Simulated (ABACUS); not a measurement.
Worked example: self-consistent single point of MgO (Fm-3m, 2 atoms in the cell; from Materials Project mp-1265) in ABACUS.

Computed with revPBE, numerical atomic orbitals DZP (confined pseudo-atomic orbitals; energy shift 0.01 Ry), PseudoDojo 0.5 standard norm-conserving PBE (tails mended) pseudopotentials (ABACUS).

```
MgO
1.0
    0.00000     2.09700     2.09700
    2.09700     0.00000     2.09700
    2.09700     2.09700     0.00000
Mg O
1 1
Direct
  0.00000   0.00000   0.00000
  0.50000   0.50000   0.50000
```

Reference input (self-consistent single point, DFT, PBE, numerical atomic orbitals DZP (confined pseudo-atomic orbitals; energy shift 0.01 Ry), PseudoDojo 0.5 standard norm-conserving PBE (tails mended) pseudopotentials): basis = DZP numerical atomic orbitals, energy shift 0.01 Ry; KPT = Gamma 9 9 9 0.5 0.5 0.5; basis_type = lcao; dft_functional = PBE; ecutwfc = 100 Ry; smearing_method = gaussian; smearing_sigma = 0.000734986 Ry; potentials = PseudoDojo 0.5 standard norm-conserving PBE (tails mended); symmetry = 1; symmetry_prec = 1e-05; ks_solver = genelpa; scf_nmax = 100. This run's input differs from it in these lines:

```diff
@@ -6,3 +6,3 @@
 orbital_dir          ./
-dft_functional       PBE
+dft_functional       GGA_X_PBE_R+GGA_C_PBE
 ecutwfc              100.0
```

Output (repeated stretches shortened):

```
 SELF-CONSISTENT
 -------------------------------------------

                  longest orb rcut (Bohr) = 7.2
   longest nonlocal projector rcut (Bohr) = 1.58
                     search radius (Bohr) = 17.6

                          real space grid = [ 36, 36, 36 ]
                                 init_chg = atomic

 LCAO ALGORITHM --------------- ION=   1  ELEC=   1--------------------------------

 Density error is 0.112204546282
 E_KohnSham     -151.9525977123      -2067.4211547888
 E_Fermi        0.4441586746         6.0430887906

 LCAO ALGORITHM --------------- ION=   1  ELEC=   2--------------------------------

   [... lines left out ...]

   [... 4 blocks of this kind left out ...]

 LCAO ALGORITHM --------------- ION=   1  ELEC=   7--------------------------------

 Density error is 2.17972313114e-07
 E_KohnSham     -152.1262381364      -2069.7836539599
 E_Fermi        0.9391012492         12.7771279877

 LCAO ALGORITHM --------------- ION=   1  ELEC=   8--------------------------------

 Density error is 2.7707603853e-08
 E_KohnSham     -152.1262381364      -2069.7836539599
 E_KS(sigma->0) -152.1262381364      -2069.7836539599
 E_entropy(-TS) -0.0000000000        -0.0000000000
 E_Fermi        0.9391013187         12.7771289334
 charge density convergence is achieved
 final etot is -2069.783654 eV
 EFERMI = 12.777128933 eV

 STATE ENERGY(eV) AND OCCUPATIONS    NSPIN == 1
   [... 15 lines left out ...]

 TOTAL-FORCE (eV/Angstrom)
                       Mg1         0.0000000000         0.0000000000         0.0000000000
                        O1         0.0000000000         0.0000000000         0.0000000000

 TOTAL-STRESS (KBAR)
        93.6237941725         0.0000000000        -0.0000000000
        -0.0000000000        93.6237941725        -0.0000000000
         0.0000000000        -0.0000000000        93.6237941725
 TOTAL-PRESSURE: 93.623794 KBAR

 --------------------------------------------
 !FINAL_ETOT_IS -2069.7836539598997661 eV
 --------------------------------------------
```

The run converged in 8 iterations. Against the reference run the pressure goes from 5.55 to 9.36 GPa.

The atom-centred basis is finite, which shifts total energies and pressures against plane waves. The potentials were made for another functional than the one used. The structure comes from a collection of computed structures, made at another level of theory; the collection holds predicted forms beside known ones.

The atomic orbitals were generated for these runs; they are not ABACUS's published sets and were checked against plane waves on a few crystals only.

“Tails mended”: in these copies of the files the far tail of each local potential was reset to the Coulomb form.
